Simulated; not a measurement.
YbSi2Rh2:
```
CELL_PARAMETERS angstrom
     -2.00650     2.00650     4.95301
      2.00650    -2.00650     4.95301
      2.00650     2.00650    -4.95301
ATOMIC_POSITIONS crystal
  Yb 0.00000 0.00000 0.00000
  Si 0.62321 0.62321 0.00000
  Si 0.37679 0.37679 0.00000
  Rh 0.25000 0.75000 0.50000
  Rh 0.75000 0.25000 0.50000
```

Relaxed with PBEsol. Special points in fractions of this cell's reciprocal vectors: Γ (0.000, 0.000, 0.000); X (0.000, 0.000, 0.500); P (0.250, 0.250, 0.250); N (0.000, 0.500, 0.000); M (0.500, 0.500, -0.500); S (0.291, 0.709, -0.291); S0 (-0.291, 0.291, 0.291); R (-0.082, 0.082, 0.500); G (0.500, 0.500, -0.082).

Q: List the band energies nearest the Fermi level at these points for the unnamed program at the PBEsol level (PAW).

A: In eV from the Fermi level; about four levels below and three above (degenerate sets whole), none deeper than 8.9 eV; points with the same levels are listed once.

```csv
k,below,above
Γ,-0.26 -0.26 -0.26 -0.24,0.10 0.26 2.61 2.61
X,-0.33 -0.32 -0.31 -0.28 -0.27,0.65 1.02 3.69
P,-0.32 -0.32 -0.32 -0.28 -0.27,0.88 0.88 3.44
N,-0.30 -0.28 -0.26 -0.20,0.42 2.41 2.68
M,-0.32 -0.32 -0.31 -0.26,0.10 0.10 0.10
S,-0.32 -0.32 -0.31 -0.28 -0.27,0.50 0.65 1.16
R,-0.32 -0.29 -0.27 -0.13,0.65 1.22 3.76
```

Space group I4/mmm. The workflow started from a Materials Project entry (that database holds measured and hypothetical structures alike); the Crystallography Open Database copy checked does not list it. Whether it is the stable phase at ambient conditions was not checked. The PBEsol relaxation kept the symmetry of its start; of distortions, only those at the zone centre were tested. No spin polarisation was allowed. The 4f shell is in the valence. No Hubbard U is applied. Scalar-relativistic: spin–orbit coupling is off unless named, which matters more the heavier the elements.

Potentials: the later of the program's two PAW sets.
